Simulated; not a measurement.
SiO$_{2}$ (space group P6_3/mmc)

```yaml
crystal:
  lattice:
    - [5.23460, 0.00000, 0.00000]
    - [-2.61730, 4.53330, 0.00000]
    - [0.00000, 0.00000, 8.54031]
  atoms:
    - { symbol: Si, position: [0.66667, 0.33333, 0.93759] }
    - { symbol: Si, position: [0.33333, 0.66667, 0.06241] }
    - { symbol: Si, position: [0.33333, 0.66667, 0.43759] }
    - { symbol: Si, position: [0.66667, 0.33333, 0.56241] }
    - { symbol: O, position: [0.00000, 0.50000, 0.00000] }
    - { symbol: O, position: [0.50000, 0.00000, 0.50000] }
    - { symbol: O, position: [0.50000, 0.50000, 0.00000] }
    - { symbol: O, position: [0.00000, 0.50000, 0.50000] }
    - { symbol: O, position: [0.50000, 0.00000, 0.00000] }
    - { symbol: O, position: [0.50000, 0.50000, 0.50000] }
    - { symbol: O, position: [0.66667, 0.33333, 0.75000] }
    - { symbol: O, position: [0.33333, 0.66667, 0.25000] }
```

The slice is a (-1 1 0 2) plane (indices of the conventional cell) through the point (0.500, 0.500, 0.500) (fractional), spanned by u = [110] and v = [1 -1 1] in vectors of this cell: u (5.23 Å) and v (12.46 Å, at 90° to u). It covers one period; positions are fractions (u, v).

Level of theory: r2SCAN (plane waves to 500 eV, PAW, scalar-relativistic). k mesh 6×6×3. These are valence fields of a PAW run, semicore shells included where kept as valence: close to a nucleus they are smooth pseudo fields. SiO2 was relaxed with its symmetry unable to fall. This is one of several known forms of SiO2; the measured ambient cells at hand have space group No. 92 or 136 or 152 or 180.

Problem. Sketch the density of the highest valence band (whole band, smooth part) on this plane as a map.

Solution. 
```tsv
v \ u	0.00	0.10	0.20	0.30	0.40	0.50	0.60	0.70	0.80	0.90
0.88	0.002	0.002	0.001	0.000	0.000	0.000	0.000	0.000	0.001	0.002
0.75	0.060	0.025	0.003	0.000	0.000	0.000	0.000	0.000	0.003	0.025
0.62	0.000	0.000	0.001	0.001	0.000	0.001	0.000	0.001	0.001	0.000
0.50	0.000	0.000	0.000	0.007	0.071	0.000	0.071	0.007	0.000	0.000
0.38	0.000	0.000	0.001	0.001	0.000	0.001	0.000	0.001	0.001	0.000
0.25	0.060	0.025	0.003	0.000	0.000	0.000	0.000	0.000	0.003	0.025
0.12	0.002	0.002	0.001	0.000	0.000	0.000	0.000	0.000	0.001	0.002
0.00	0.000	0.071	0.007	0.000	0.000	0.000	0.000	0.000	0.007	0.071
```

Values: density of the highest valence band (whole band, smooth part) in e/Å³.
